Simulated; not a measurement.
**CrB and its competing phases**

Method: DFT PBE, scalar-relativistic, plane waves, PAW. Settings: cutoff 420 eV, Γ-centred meshes spaced at most about 0.3 Å⁻¹, and about 0.25 Å⁻¹ or finer for metals (2π included), Gaussian smearing. No spin polarisation.

The zero of energy is the elements' standard structures at the same level; no fitted shifts are applied.

All energies are static (0 K, no zero-point motion). A magnetic state wasn't ruled out in cells without spin, among them Fm-3m.

The competitors are the elements and 7 reference phases of this chemical system (from databases or known types: Cr2B, Cr2B3, Cr3B4, Cr5B3, CrB, CrB2, CrB4), relaxed at the same level; other known phases may be missing.

The candidate was reached from: PrTe type (Fm-3m).

```xyz
2
Lattice="0.0000 2.0797 2.0797 2.0797 0.0000 2.0797 2.0797 2.0797 0.0000" Properties=species:S:1:pos:R:3 pbc="T T T"
Cr    2.0797    2.0797    2.0797
B     0.0000    0.0000    0.0000
```

Problem. Where does it stand against these competitors?

Solution. Not the lowest form: another structure of the same formula lies lower. Its formation energy is -0.065 eV/atom. The lowest competing phase at this composition is this:

```json
{"phase": "CrB", "space group": "I4_1/amd (No. 141)", "source": "Materials Project", "share of atoms": "1.0000", "ΔE_f (eV/atom)": "-0.536"}
```

The candidate lies 0.47 eV/atom above this phase. The candidate matches no cell in the subsets of the Crystallography Open Database and the Materials Project at hand. The margin is far too high for a likely synthesis. 
